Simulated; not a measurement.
A run. Input:

Input:
```yaml
crystal:
  lattice:
    - [3.219500525, 0.0, 0.0]
    - [-1.6097502625, 2.7881692422, 0.0]
    - [0.0, 0.0, 10.39164]
  atoms:
    - { symbol: Ga, position: [0.3333333333, 0.6666666667, 0.0] }
    - { symbol: N, position: [0.3333333333, 0.6666666667, 0.188698] }
    - { symbol: Ga, position: [0.6666666667, 0.3333333333, 0.248286] }
    - { symbol: N, position: [0.6666666667, 0.3333333333, 0.436984] }
    - { symbol: Zn, position: [0.3333333333, 0.6666666667, 0.496573] }
    - { symbol: O, position: [0.3333333333, 0.6666666667, 0.687875] }
    - { symbol: Zn, position: [0.6666666667, 0.3333333333, 0.748286] }
    - { symbol: O, position: [0.6666666667, 0.3333333333, 0.939589] }
kpoints:
  mp_grid: { grid: [9, 9, 3] }
basis: { xc_grid: 2 }
hamiltonian:
  xc: pbesol
  pseudopotentials: { paw: { folder: ./paw }, kind: paw }
scf:
  occupations: { method: gaussian, width: 0.05 }
relax:
  f_tol: 0.02
  max_steps: 150
  cell: {}
output: { eigenvalues: true }
```

Output (shortened):

```
Pseudopotential: Ga, paw, valence charge 13
Pseudopotential: N, paw, valence charge 5
Pseudopotential: Zn, paw, valence charge 12
Pseudopotential: O, paw, valence charge 6
Functional definition: PBEsol
Crystal: 8 atoms, lattice volume = 93.281 Å³
Basis set: ecut = 420 eV, 1859 PW (Γ), exchange–correlation on 48×48×144 points (8 copies of the dense FFT grid, shifted against one another)
Bands: 44, of which v1, the nominal top of the filled ones, is band 36 counted from 1 (35 counted from 0)
Symmetry: 6 space group operations
Space group: P3m1 (ITA 156), of the structure as read, at distance tolerance 4.5e-5 Å
k-points: 31 of 243 (time reversal used)
SCF 1 converged in 15 iterations: F = -15928.086646 eV  dr2 = 6.13e-8
relax step   1: F+E_penalty+E_count = -15928.08664633 eV  Δ(F+E_penalty+E_count) = +0.000e0 eV  max|allowed force component| = 2.028e0 eV/Å  Δτ_max = 0.0000 Å  P = +1.765 GPa  Ω = 93.281 Å³  (15 SCF iters, dr2 threshold 1.00e-7 eV, accepted)
Crystal: 8 atoms, lattice volume = 93.907 Å³
Basis set: ecut = 420 eV, 1895 PW (Γ), exchange–correlation on 48×48×144 points (8 copies of the dense FFT grid, shifted against one another)
SCF 2 converged in 12 iterations: F = -15928.290419 eV  dr2 = 4.72e-7
relax step   2: F+E_penalty+E_count = -15928.29041903 eV  Δ(F+E_penalty+E_count) = -2.038e-1 eV  max|allowed force component| = 1.137e0 eV/Å  Δτ_max = 0.0560 Å  P = +0.506 GPa  Ω = 93.907 Å³  energy of the carried Pulay correction = -1.443e-3 eV  (12 SCF …
Crystal: 8 atoms, lattice volume = 93.567 Å³
Basis set: ecut = 420 eV, 1883 PW (Γ), exchange–correlation on 48×48×144 points (8 copies of the dense FFT grid, shifted against one another)
SCF 3 converged in 8 iterations: F = -15928.395002 eV  dr2 = 4.49e-7
relax step   3: F+E_penalty+E_count = -15928.39500160 eV  Δ(F+E_penalty+E_count) = -1.046e-1 eV  max|allowed force component| = 1.954e0 eV/Å  Δτ_max = 0.1004 Å  P = +2.975 GPa  Ω = 93.567 Å³  energy of the carried Pulay correction = -6.603e-4 eV  (8 SCF …
Crystal: 8 atoms, lattice volume = 94.123 Å³
SCF 4 converged in 8 iterations: F = -15928.498974 eV  dr2 = 1.68e-7
relax step   4: F+E_penalty+E_count = -15928.49897413 eV  Δ(F+E_penalty+E_count) = -1.040e-1 eV  max|allowed force component| = 4.990e-1 eV/Å  Δτ_max = 0.0811 Å  P = +1.166 GPa  Ω = 94.123 Å³  energy of the carried Pulay correction = -1.938e-3 eV  (8 SCF …
Crystal: 8 atoms, lattice volume = 95.152 Å³
Basis set: ecut = 420 eV, 1919 PW (Γ), exchange–correlation on 48×48×144 points (8 copies of the dense FFT grid, shifted against one another)
SCF 5 converged in 8 iterations: F = -15928.510893 eV  dr2 = 5.36e-7
relax step   5: F+E_penalty+E_count = -15928.51089255 eV  Δ(F+E_penalty+E_count) = -1.192e-2 eV  max|allowed force component| = 2.948e-1 eV/Å  Δτ_max = 0.0606 Å  P = -0.954 GPa  Ω = 95.152 Å³  energy of the carried Pulay correction = -4.285e-3 eV  (8 SCF …
Crystal: 8 atoms, lattice volume = 94.490 Å³
SCF 6 converged in 7 iterations: F = -15928.520941 eV  dr2 = 2.52e-7
relax step   6: F+E_penalty+E_count = -15928.52094082 eV  Δ(F+E_penalty+E_count) = -1.005e-2 eV  max|allowed force component| = 2.615e-2 eV/Å  Δτ_max = 0.0220 Å  P = +0.046 GPa  Ω = 94.490 Å³  energy of the carried Pulay correction = -2.779e-3 eV  (7 SCF …
Crystal: 8 atoms, lattice volume = 94.468 Å³
Basis set: ecut = 420 eV, 1907 PW (Γ), exchange–correlation on 48×48×144 points (8 copies of the dense FFT grid, shifted against one another)
SCF 7 converged in 9 iterations: F = -15928.521290 eV  dr2 = 1.36e-8
relax step   7: F+E_penalty+E_count = -15928.52128958 eV  Δ(F+E_penalty+E_count) = -3.488e-4 eV  max|allowed force component| = 5.313e-2 eV/Å  Δτ_max = 0.0128 Å  P = -0.087 GPa  Ω = 94.468 Å³  energy of the carried Pulay correction = -2.728e-3 eV  (9 SCF …
Crystal: 8 atoms, lattice volume = 94.433 Å³
SCF 8 converged in 6 iterations: F = -15928.521499 eV  dr2 = 2.46e-8
relax step   8: F+E_penalty+E_count = -15928.52149903 eV  Δ(F+E_penalty+E_count) = -2.095e-4 eV  max|allowed force component| = 2.230e-2 eV/Å  Δτ_max = 0.0035 Å  P = -0.015 GPa  Ω = 94.433 Å³  energy of the carried Pulay correction = -2.648e-3 eV  (6 SCF …
Crystal: 8 atoms, lattice volume = 94.403 Å³
SCF 9 converged in 7 iterations: F = -15928.521581 eV  dr2 = 1.77e-8
relax step   9: F+E_penalty+E_count = -15928.52158080 eV  Δ(F+E_penalty+E_count) = -8.177e-5 eV  max|allowed force component| = 8.320e-3 eV/Å  Δτ_max = 0.0020 Å  P = +0.033 GPa  Ω = 94.403 Å³  energy of the carried Pulay correction = -2.579e-3 eV  (7 SCF …
Crystal: 8 atoms, lattice volume = 94.403 Å³
SCF 10 converged in 9 iterations: F = -15928.524464 eV  dr2 = 4.29e-11
relax step  10: F+E_penalty+E_count = -15928.52446369 eV  Δ(F+E_penalty+E_count) = -2.883e-3 eV  max|allowed force component| = 8.220e-3 eV/Å  Δτ_max = 0.0000 Å  P = +0.068 GPa  Ω = 94.403 Å³  stress off target by 9.94e-2 GPa  SCF on the basis re-selected at …
Crystal: 8 atoms, lattice volume = 94.436 Å³
SCF 11 converged in 7 iterations: F = -15928.524420 eV  dr2 = 7.16e-9
relax step  11: F+E_penalty+E_count = -15928.52442004 eV  Δ(F+E_penalty+E_count) = +4.365e-5 eV  max|allowed force component| = 3.003e-3 eV/Å  Δτ_max = 0.0009 Å  P = -0.006 GPa  Ω = 94.436 Å³  energy of the carried Pulay correction = -6.768e-5 eV  (7 SCF …
Crystal: 8 atoms, lattice volume = 94.436 Å³
SCF 12 converged in 8 iterations: F = -15928.524503 eV  dr2 = 7.64e-12
relax step  12: F+E_penalty+E_count = -15928.52450259 eV  Δ(F+E_penalty+E_count) = -8.255e-5 eV  max|allowed force component| = 2.946e-3 eV/Å  Δτ_max = 0.0000 Å  P = -0.006 GPa  Ω = 94.436 Å³  stress off target by 1.05e-2 GPa  SCF on the basis re-selected at …
SCF converged after 8 iterations
Free energy (F): -15928.524503 eV
Harris-Foulkes:  -15928.524503 eV  (|F-HF|=0.00e0)
Internal energy: -15928.523194 eV  (E = F + TS)
E sigma→0 (E₀):  -15928.523848 eV
Entropy (-TS):   -0.001309 eV (-0.164 meV/atom)
Fermi energy:    9.946300 eV
--- Per-component energies (eV) ---
  E_band       = 22.964223
  E_kinetic    = 1109.029970
  E_local      = -7333.828802  (includes V_loc(G=0)·N_el)
  E_nonlocal   = 1645.014855
  E_hartree    = 3472.075434
  E_xc         = -537.727297
  E_vxc        = -543.122939  (∫ρ·V_xc dr)
  E_paw        = -8194.825920  (= ΣΔE_a)
  E_vpaw       = -1798.282108  (= ΣTr[D̂ρ^β])
  E_aug_tail   = 0.002387  (compensation charges beyond the density's cutoff)
  E_ewald      = -6091.711265
  E_core_change = 3.447443  (= ΣΔE_core)
  E_smearing   = -0.001309  (= −TS)
  E_closure    =  0.000000  (closes the sum)
  Σ components = -15928.524503   (vs F -15928.524503, Δ=0.00e0)
--- Forces (eV/Å), atoms counted from 1 ---
  atom   1  Ga     0.00000000     0.00000000    -0.00066954
  atom   2  N      0.00000000     0.00000000     0.00233560
  atom   3  Ga     0.00000000     0.00000000    -0.00294593
  atom   4  N      0.00000000     0.00000000     0.00238285
  atom   5  Zn     0.00000000     0.00000000     0.00008761
  atom   6  O      0.00000000     0.00000000     0.00042789
  atom   7  Zn     0.00000000     0.00000000     0.00018957
  atom   8  O      0.00000000     0.00000000    -0.00180514
  max |Σ_I F_I| component: 2.91e-6 eV/Å
--- Stress (GPa, compression-positive) ---
       -0.010462       0.000000       0.000000
        0.000000      -0.010462       0.000000
        0.000000       0.000000       0.002802
  P = ⅓ Tr σ = -0.0060 GPa (-0.060 kbar)
--- Band table (eV; the first three rows and the last of 31) ---
  k-point 0: bands = ["-11.4631", "-9.7796", "-7.3027", "-6.5096", "-6.5096", "-6.2186", "-6.2186", "-5.8158", "-5.7222", "-4.9721", "-4.9721", "-4.7572", "-4.7572", "-3.9629", "1.5801", "1.8584", "1.8584", "2.8085", "3.1698", "3.2214", "3.2214", "3.4214", …
  k-point 1: bands = ["-11.4630", "-9.7798", "-7.3042", "-6.5096", "-6.5096", "-6.2186", "-6.2186", "-5.8065", "-5.7254", "-4.9721", "-4.9721", "-4.7571", "-4.7571", "-3.9697", "1.5387", "1.8585", "1.8585", "2.9614", "3.2207", "3.2207", "3.2232", "3.4226", …
  k-point 2: bands = ["-11.4073", "-9.7226", "-7.2545", "-6.4886", "-6.4832", "-6.2307", "-6.2206", "-5.7567", "-5.7015", "-4.9542", "-4.9261", "-4.7653", "-4.7587", "-3.8837", "1.6747", "1.8178", "1.9377", "2.7811", "2.9598", "3.2297", "3.2748", "3.4127", …
  k-point 30: bands = ["-10.9351", "-9.2083", "-6.9589", "-6.3623", "-6.2873", "-6.2778", "-5.7860", "-5.7111", "-5.4085", "-4.8805", "-4.8140", "-4.7995", "-3.4220", "-3.3893", "0.8486", "1.9057", "2.3223", "2.4855", "2.7304", "2.8106", "3.1085", "3.3482", …
--- Relaxed structure (10 steps of the walk, 10 accepted, 2 SCFs on fresh bases) ---
  F+E_penalty+E_count = -15928.52450259 eV   max|allowed force component| = 2.946e-3 eV/Å   (the final SCF, on the basis selected at the relaxed cell)
  cell:  # Å, volume = 94.4357 Å³
    - [3.2578853500619673, 2.8410477697499142e-18, 0.0]
    - [-1.6289426750309837, 2.8214114757708226, 0.0]
    - [0.0, 0.0, 10.27386390589547]
  atoms:
    - { symbol: Ga, position: [0.3333333333333332, 0.6666666666666665, 0.003477714400413962] }
    - { symbol: N, position: [0.3333333333333332, 0.6666666666666665, 0.18685725425934405] }
    - { symbol: Ga, position: [0.6666666666666666, 0.33333333333333326, 0.25789502427388344] }
    - { symbol: N, position: [0.6666666666666666, 0.33333333333333326, 0.4414921881844876] }
    - { symbol: Zn, position: [0.3333333333333332, 0.6666666666666665, 0.48722212928210373] }
    - { symbol: O, position: [0.3333333333333332, 0.6666666666666665, 0.7024848116113891] }
    - { symbol: Zn, position: [0.6666666666666666, 0.33333333333333326, 0.7234980423947425] }
    - { symbol: O, position: [0.6666666666666666, 0.33333333333333326, 0.943363835593635] }
```

Cost: about 2.3 core-minutes (a rough figure) on shared cores.

The start of the workflow was typed in or built on a structure type; the Crystallography Open Database copy checked does not list it. Its standing as an ambient phase is unchecked. The cell was relaxed with PBEsol under the symmetry of its start; its stability against distortions is not shown here. Scalar-relativistic: spin–orbit coupling is off unless named, which matters more the heavier the elements.

Potentials: the earlier of the program's two PAW sets. The files were generated under PBE; for other functionals the program regenerates the frozen cores, and for LDA and PBEsol the local potential too.

The program is a plane-wave DFT code.
